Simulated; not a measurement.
SiO2:
Space group P4₃2₁2 (No. 96); a = b = 5.028 Å, c = 7.011 Å, α = β = γ = 90.00°

```csv
atom,site,symmetry,x,y,z
Si,4a,..2,0.2020,0.2020,0.0000
O,8b,1,0.3981,0.2604,0.1783
```

Relaxed with PBEsol.

Decompose the optical modes at the zone centre into irreducible representations, and say which are infrared and Raman allowed.

Point group 422: Γ_opt = 4A1 + 4A2 + 5B1 + 4B2 + 8E. Infrared: A2, E. Raman: A1, B1, B2, E.

Assign frequencies (DFPT, PBEsol in a plane-wave PAW code; without the LO–TO term).

B1 37, B1 110, E 138, A1 214, E 255, B2 268, A2 279, A1 344, B1 358, E 361, A1 392, B2 414, E 440, A2 463, E 594, B1 764, B2 765, A2 766, E 772, A1 1058, E 1061, B1 1062, A2 1064, B2 1111, E 1177 cm⁻¹.

Subscripts of B labels follow the axes of the standard setting.

Space group P4_32_12. The first step of the workflow began from a Materials Project structure, measured or hypothetical; the Crystallography Open Database files this formula in space group No. 96, but the cells were not matched. It is not the phase usual at ambient conditions (space group No. 92, 152, 154). Symmetry was held in the PBEsol relaxation; phonons on a q-mesh show no instability.

Potentials: the earlier of the program's two PAW sets. The files were generated under PBE; for other functionals the program regenerates the frozen cores, and for LDA and PBEsol the local potential too.
